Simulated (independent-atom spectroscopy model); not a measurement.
## SnP₂O₇: ion backscattering

Material: SnP₂O₇, density 3.594 g/cm³ (from a DFT-relaxed cell). Simulated ion backscattering from a thin film (Rutherford cross sections with L'Ecuyer screening, mean atomic weights, no energy loss or resonances); ideal resolution, and atoms about as light as the ion give no peak.

Conditions: 0.1 MeV ¹H ions, scattering angle 170°.

```tsv
energy (keV)	assignment	relative intensity	kinematic factor	cross section (b/sr)
77.9	O	19.4	0.7786	8.29
87.9	P	19.4	0.8789	29.0
96.7	Sn	100.0	0.9669	299
```
